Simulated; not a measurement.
YN (rock salt)

```xyz
4
Lattice="0.0000 4.8561 4.8561 2.4281 2.4281 4.8561 2.4281 2.4281 0.0000" Properties=species:S:1:pos:R:3 pbc="T T T"
Y      2.4281     7.2842     7.2842
Y      2.4281     4.8561     4.8561
N      0.0000     0.0000     0.0000
N      2.4281     4.8561     7.2842
```

A phonon eigenvector at X = (0.5, 0.5, 0.0) is frozen into this cell: atom i moves by Q times the vector below, so Q is the largest atomic displacement, in Å. The cell is held. (q is in reciprocal vectors of the primitive cell; the cell shown is doubled to hold the pattern.)

```json
[
 {"atom": "Y1", "x": "0.000", "y": "0.000", "z": "-1.000"},
 {"atom": "Y2", "x": "0.000", "y": "0.000", "z": "1.000"},
 {"atom": "N3", "x": "0.000", "y": "0.000", "z": "0.558"},
 {"atom": "N4", "x": "0.000", "y": "0.000", "z": "-0.558"}
]
```

Method: PBEsol (plane waves to 420 eV, PAW, scalar-relativistic). k mesh 12×12×12 (Γ-centred), Fermi-Dirac smearing 0.05 eV. The energy includes the smearing's −TS. The relaxation of YN began in Pnma and ended in this group. YN is run without spin polarisation. YN was relaxed with its symmetry unable to fall. ΔE is measured from the undisplaced structure.

```
Q (Å)   ΔE (meV/cell)
------  -------------
-0.100     (withheld)
-0.083          133.7
-0.067           84.8
-0.050     (withheld)
-0.033           20.9
-0.017            5.2
0.000             0.0
0.017             5.2
0.033            20.9
0.050      (withheld)
0.067            84.8
0.083           133.7
0.100      (withheld)
```

**Question.** Complete the blanks.

**Answer.** 
- -0.100, ΔE (meV/cell): 194.8
- -0.050, ΔE (meV/cell): 47.3
- 0.050, ΔE (meV/cell): 47.3
- 0.100, ΔE (meV/cell): 194.8

(A displaced cell: forces are minus the slopes of the energy, force constants its curvatures, and phonons follow from these.)
